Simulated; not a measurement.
SiC (zinc blende), relaxed and computed with several functionals (plane waves, PAW).

| functional | a (Å) | gap (eV) | ΔH_f (eV/atom) | B₀ by P(V) fit (GPa) | K_Hill (GPa) | G_Hill (GPa) | ε∞ | ε0 | highest Γ mode, no LO–TO term (cm⁻¹) | Θ_D (K) |
|---|---|---|---|---|---|---|---|---|---|---|
| LDA | 4.329 | 1.30 | -0.28 | 229 | 229 | 193 | 6.93 | 10.3 | 797 | 1160 |
| PBE | 4.380 | 1.37 | -0.20 | 212 | 213 | 186 | 7.01 | 10.4 | 775 | 1150 |
| r²SCAN | 4.356 | 1.71 | -0.30 | 227 | 227 | 203 | 6.52 | 9.80 | 799 | 1190 |

All cells were relaxed under the symmetry of their starts (and spin orders); stability against distortions was not tested throughout.

Potentials: the later of the program's two PAW sets.

The program is a plane-wave DFT code.

Formation energies count from the lowest solids of the elements computed at the same level, not from gases.
